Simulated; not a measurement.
MgO:
Space group P6₃mc (No. 186); a = 3.286 Å, b = 3.286 Å, c = 5.044 Å, α = 90.00°, β = 90.00°, γ = 120.00°

```
atom  site  symmetry       x       y       z
----  ----  --------  ------  ------  ------
Mg      2b       3m.  0.6667  0.3333  0.0095
O       2b       3m.  0.3333  0.6667  0.1157
```

Relaxed at zero pressure with HSE06 (plane waves, PAW).

Problem. The volume is lowered by 3 % and shape and atoms relax at that volume. What pressure results, and how do the axes share the change?

Solution. 3.5 GPa; a -0.3 %, b -0.3 %, c -2.5 %; the energy rises by 4 meV/atom.

Problem. The gap sampled on the k-mesh is 5.17 eV before. And after?

Solution. 5.25 eV.

Problem. Give the new structure.

Solution. 
Space group P6₃mc (No. 186); a = 3.277 Å, b = 3.277 Å, c = 4.919 Å, α = 90.00°, β = 90.00°, γ = 120.00°

| atom | site | symmetry | x | y | z |
|---|---|---|---|---|---|
| Mg | 2b | 3m. | 0.6667 | 0.3333 | 0.0133 |
| O | 2b | 3m. | 0.3333 | 0.6667 | 0.1119 |

The phase is kept; no other phase was compared at this pressure.

Space group P6_3mc (wurtzite). A made-up cell: these elements were put on the sites of a structure type; the Crystallography Open Database copy checked does not list it. It is not the phase usual at ambient conditions (space group No. 225). Symmetry was held in the HSE06 relaxation; whether a distortion lowers the energy is not shown.

Potentials: the later of the program's two PAW sets.
